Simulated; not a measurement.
Cs2CaBr4:
Space group I4/mmm (No. 139); a = b = 5.485 Å, c = 17.381 Å, α = β = γ = 90.00°

```json
[
 {"atom": "Cs", "site": "4e", "symmetry": "4mm", "x": "0.0000", "y": "0.0000", "z": "0.3592"},
 {"atom": "Ca", "site": "2a", "symmetry": "4/mmm", "x": "0.0000", "y": "0.0000", "z": "0.0000"},
 {"atom": "Br", "site": "4e", "symmetry": "4mm", "x": "0.0000", "y": "0.0000", "z": "0.1615"},
 {"atom": "Br", "site": "4c", "symmetry": "mmm.", "x": "0.0000", "y": "0.5000", "z": "0.0000"}
]
```
(The calculation used a cell of 7 atoms; values per cell refer to that cell.)

Relaxed at zero pressure with DFT-LDA with PAW potentials.

The volume is raised by 9 % and shape and atoms relax at that volume. What pressure results, and how do the axes share the change?

-1.4 GPa; a 2.8 %, b 2.8 %, c 3.1 %; the energy rises by 16 meV/atom.

The gap sampled on the k-mesh is 4.31 eV before. And after?

4.07 eV.

Give the new structure.


Space group I4/mmm (No. 139); a = 5.6389 Å, b = 5.6389 Å, c = 17.9270 Å, α = 90.00°, β = 90.00°, γ = 90.00°

```
atom  site  symmetry       x       y       z
----  ----  --------  ------  ------  ------
Cs      4e       4mm  0.0000  0.0000  0.3600
Ca      2a     4/mmm  0.0000  0.0000  0.0000
Br      4e       4mm  0.0000  0.0000  0.1580
Br      4c      mmm.  0.0000  0.5000  0.0000
```

The phase is kept; no other phase was compared at this pressure.

The workflow started from a Materials Project entry (that database holds measured and hypothetical structures alike); the Crystallography Open Database copy checked does not list it. Whether it is the stable phase at ambient conditions was not checked. Symmetry was held in the LDA relaxation; whether a distortion lowers the energy is not shown. Spin–orbit coupling is left out wherever it is not named.

Potentials: the later of the program's two PAW sets.
